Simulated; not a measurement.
Consider the following.

Starting cell, CaTiO$_{3}$ (cubic perovskite):

```
CaTiO3
1.0
    7.76479     0.00000     0.00000
    3.88239     3.88239     0.00000
    3.88239     0.00000     3.88239
Ca Ti O
2 2 6
Direct
  0.00000   0.00000   0.00000
  0.50000   0.00000   0.00000
  0.75000   0.50000   0.50000
  0.25000   0.50000   0.50000
  0.50000   0.50000   0.50000
  0.00000   0.50000   0.50000
  0.00000   0.50000   0.00000
  0.50000   0.50000   0.00000
  0.00000   0.00000   0.50000
  0.50000   0.00000   0.50000
```

The atoms are displaced by Q × the pattern below (from a DFPT mode at R = (0.5, 0.5, 0.5), largest move 1; Q in Å), at fixed cell. It is one choice among 3 degenerate patterns. (q is in reciprocal vectors of the primitive cell; the cell shown is doubled to hold the pattern.)

```csv
atom,x,y,z
Ca1,0.181,0.000,0.000
Ca2,-0.181,0.000,0.000
O7,0.000,1.000,0.000
O8,0.000,-1.000,0.000
O9,0.000,0.000,1.000
O10,0.000,0.000,-1.000
```

Atoms not listed stay in place.

All values below come from PBE (plane waves to 420 eV, PAW, scalar-relativistic). k mesh 9×9×9 (Γ-centred), Fermi-Dirac smearing 0.05 eV. E stands for the smeared free energy. CaTiO3 is run without spin polarisation. CaTiO3 was relaxed with its symmetry unable to fall. The PAW data are the program's earlier set. This is a high-temperature form of CaTiO3. ΔE is measured from the undisplaced structure.

The scan covers Q from -0.280 to 0.280 Å in 13 points.

Task: Is this a single well or a double well?

Result: A single well with its minimum at or next to zero displacement.

Task: Which space group does the distorted structure have?

Result: I4/mmm (No. 139), lowered from Pm-3m.

Task: What is the energy change at Q = 0.280 Å?

Result: 1820 meV/cell.

Task: What harmonic wavenumber does the curvature at Q = 0 give?

Result: 423 cm⁻¹.

(For displaced atoms, the force is minus the slope of the energy, and its curvature is a force constant, which sets phonon frequencies.)
